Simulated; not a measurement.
Monolayer Ru (flat honeycomb-type, P6/mmm in the vacuum cell, 2 atoms) under equal strain ε along x and y, atoms relaxed, plane-wave PAW PBE. Strained cells keep size and symmetry, so buckling is not allowed; words on stability below refer to the unstrained layer.

| ε (%) | tension xx (N/m) |
|---|---|
| -4 | -8.45 |
| -2 | ? |
| 0 | 0.00 |
| 2 | 2.85 |
| 4 | 5.02 |

Problem. Fit the shown tensions and predict the withheld one.

Solution. A parabola gives σ = -0.04 + 168.1ε + (-1052)ε² N/m, whose slope estimates C11 + C12. At ε = -0.02 that is -3.82 N/m. The run itself gave -3.71 N/m.

The layer was typed in or built on a layer type; whether it exists free-standing was not checked. It is flat by the symmetry kept. The PBE relaxation kept the symmetry of its start. At this level the flat layer is dynamically unstable (imaginary phonons). The workflow began spin-polarised and lost its moments.

Potentials: the later of the program's two PAW sets.
